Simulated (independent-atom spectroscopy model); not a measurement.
LuTiFe₁₁C: electron backscattering and penetration

Material: LuTiFe₁₁C, density 8.104 g/cm³ (from a DFT-relaxed cell). Monte Carlo simulation with 6000 electron tracks, free-atom Dirac elastic cross sections and the Joy-Luo stopping power; no straggling, secondaries or channelling.

Beam tilt 0° from the normal.

| beam (keV) | backscatter coefficient | mean exit energy / beam energy | depth holding 99 % of tracks (nm) | median deposition depth (nm) | radius holding 90 % of exits (nm) |
| --- | --- | --- | --- | --- | --- |
| 2 | 0.31 | 0.69 | 31 | 9.6 | 16 |
| 3 | 0.31 | 0.69 | 56 | 17 | 29 |
| 50 | 0.32 | 0.69 | 5200 | 1600 | 3100 |

Run: 1.3 s of CPU time on 1 thread of Intel(R) Xeon(R) Processor @ 2.60GHz (shared host), peak memory 0.87 GiB.
